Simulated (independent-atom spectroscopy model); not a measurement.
## X-ray reflectivity of BN / Co / GaN

Calculated: specular X-ray reflectivity by Parratt recursion with Névot-Croce roughness and Henke factors; no beam divergence or background; θ is the grazing angle of incidence, not 2θ. Photon energy 8047.8 eV; layers from the top.

```tsv
layer	density (g/cm³)	thickness (nm)	roughness of its top (nm)
BN	2.04	42.2	0.13
Co	8.53	2.23	0.74
GaN	6.15	substrate	0.71
```

| θ (°) | log₁₀ R |
| --- | --- |
| 0.07 | 0.00 |
| 0.09 | 0.00 |
| 0.11 | 0.00 |
| 0.13 | 0.00 |
| 0.15 | 0.00 |
| 0.17 | 0.00 |
| 0.19 | 0.00 |
| 0.21 | -0.02 |
| 0.23 | -0.10 |
| 0.25 | -0.05 |
| 0.27 | -0.14 |
| 0.29 | -0.14 |
| 0.31 | -0.13 |
| 0.33 | -0.27 |
| 0.35 | -0.82 |
| 0.37 | -0.86 |
| 0.39 | -1.00 |
| 0.41 | -1.39 |
| 0.43 | -1.84 |
| 0.45 | -1.58 |
| 0.47 | -1.44 |
| 0.49 | -1.58 |
| 0.51 | -2.02 |
| 0.53 | -2.25 |
| 0.55 | -1.90 |
| 0.57 | -1.79 |
| 0.59 | -1.97 |
| 0.61 | -2.43 |
| 0.63 | -2.52 |
| 0.65 | -2.17 |
| 0.67 | -2.09 |
| 0.69 | -2.28 |
| 0.71 | -2.74 |
| 0.73 | -2.76 |
| 0.75 | -2.42 |
| 0.77 | -2.35 |
| 0.79 | -2.55 |
| 0.81 | -3.01 |
| 0.83 | -3.02 |
| 0.85 | -2.67 |
| 0.87 | -2.59 |
| 0.89 | -2.79 |
| 0.91 | -3.27 |
| 0.93 | -3.29 |
| 0.95 | -2.91 |
| 0.97 | -2.83 |
| 0.99 | -3.03 |
| 1.01 | -3.54 |
| 1.03 | -3.58 |
| 1.05 | -3.17 |
| 1.07 | -3.06 |
| 1.09 | -3.25 |
| 1.11 | -3.80 |
| 1.13 | -3.92 |
| 1.15 | -3.43 |
| 1.17 | -3.30 |
| 1.19 | -3.47 |
| 1.21 | -4.05 |
| 1.23 | -4.31 |
| 1.25 | -3.70 |

The reflectivity stays below one half from 0.35° on. Away from its ends the grid shows 10 minima deeper than 0.02 in log₁₀ R, and log₁₀ R is -3.7 at 1.25°.
